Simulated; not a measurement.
Relaxed candidate structures of BeTe:

A. F-43m (No. 216), cF8, zinc blende type; a = 5.6638 Å, b = 5.6638 Å, c = 5.6638 Å, α = 90.00°, β = 90.00°, γ = 90.00°; Te 4c (0.250, 0.250, 0.250); Be 4a (0.000, 0.000, 0.000)

B. Fm-3m (No. 225), cF8, rock salt type; a = 5.361 Å, b = 5.361 Å, c = 5.361 Å, α = 90.00°, β = 90.00°, γ = 90.00°; Te 4a (0.000, 0.000, 0.000); Be 4b (0.500, 0.500, 0.500)

Q: Rank these by energy per atom (lowest first), as PBE (plane waves to 420 eV, PAW, scalar-relativistic) gives it.

A: A (reference, the lowest of the structures calculated here), B (+0.51 eV/atom)

Q: Give each candidate's band gap.

A: No gap: B. A: 2.03 eV (no spin-orbit coupling).

Each run could gain symmetry but not lose that of its start, so entries can be saddle points. From databases, or of a type measured for this composition: F-43m, cF8, zinc blende type; the others are generated cells (placed on structure types, drawn at random, substituted or restacked) that were not matched to a known phase here. Energies are at zero temperature and pressure, without zero-point motion. No spin polarisation in the result. Spin-orbit coupling is missing; with elements this heavy it can move band edges by tenths of an eV or more.
